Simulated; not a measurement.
Values for one crystal, relaxed and computed with PBEsol (plane waves, PAW); other levels are named.

| Quantity | Result |
|---|---|
| Volume per atom | 12.87 Å³ |
| Electronic character | metallic (no gap) |
| Young's modulus | 301 GPa |
| Mechanical stability | stable (all eigenvalues of C positive) |
| Formation energy from the elements (no fitted shifts) | -1.28 eV/atom |
| Bulk modulus (Birch–Murnaghan fit) | 164 GPa |
| Pressure derivative B′ | 4.3 |

**Question.** Which compound is it?
A) Ti2AlN, P6_3/mmc (Ti on 4f, Al on 2d, N on 2a)
B) Ti3AlC, anti-perovskite
C) TaN, P6/mmm (Ta on 1a, Ta on 2d, N on 3f)
D) AlCr2C, P6_3/mmc (Al on 2d, Cr on 4f, C on 2a)

**Answer.** A, Ti2AlN, P6_3/mmc (Ti on 4f, Al on 2d, N on 2a)

The first step of the workflow began from a Materials Project structure, measured or hypothetical; the Crystallography Open Database copy checked does not list it. Whether it is the stable phase at ambient conditions was not checked. The PBEsol relaxation kept the symmetry of its start; of distortions, only those at the zone centre were tested. No spin polarisation was allowed. The references are the lowest solids computed at this level, not always the standard phases (solids in place of the gases).

Potentials: the earlier of the program's two PAW sets. The files were generated under PBE; for other functionals the program regenerates the frozen cores, and for LDA and PBEsol the local potential too.
